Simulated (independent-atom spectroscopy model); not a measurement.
# Ion backscattering of K₂ScTlF₆

Material: K₂ScTlF₆, density 3.591 g/cm³ (from a DFT-relaxed cell). Simulated ion backscattering from a thin film (Rutherford cross sections with L'Ecuyer screening, mean atomic weights, no energy loss or resonances); ideal resolution, and atoms about as light as the ion give no peak.

Conditions: 2.3 MeV ⁴He ions, scattering angle 165°.

| energy (keV) | assignment | relative intensity | kinematic factor | cross section (b/sr) |
| --- | --- | --- | --- | --- |
| 992 | F | 6.9 | 0.4312 | 0.0752 |
| 1536 | K | 10.9 | 0.6677 | 0.358 |
| 1619 | Sc | 6.7 | 0.7040 | 0.439 |
| 2130 | Tl | 100.0 | 0.9259 | 6.55 |

Problem. How do the shares of the listed intensity compare with the atomic fractions?

Solution. Tl: 80.3 % of the intensity, 10.0 % of the atoms; K: 8.8 % of the intensity, 20.0 % of the atoms; F: 5.5 % of the intensity, 60.0 % of the atoms; Sc: 5.4 % of the intensity, 10.0 % of the atoms. The Rutherford cross section grows roughly as Z².
